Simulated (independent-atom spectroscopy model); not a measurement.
## Ion backscattering of Nb₂Tc

Material: Nb₂Tc, density 9.337 g/cm³ (from a DFT-relaxed cell). Simulated ion backscattering from a thin film (Rutherford cross sections with L'Ecuyer screening, mean atomic weights, no energy loss or resonances); ideal resolution, and atoms about as light as the ion give no peak.

Conditions: 1 MeV ⁴He ions, scattering angle 120°.

```
energy (keV)  assignment  relative intensity  kinematic factor  cross section (b/sr)
         879          Nb               100.0            0.8787                  15.2
         885          Tc                55.0            0.8845                  16.7
```

Q: How do the shares of the listed intensity compare with the atomic fractions?

A: Nb: 64.5 % of the intensity, 66.7 % of the atoms; Tc: 35.5 % of the intensity, 33.3 % of the atoms. The Rutherford cross section grows roughly as Z².
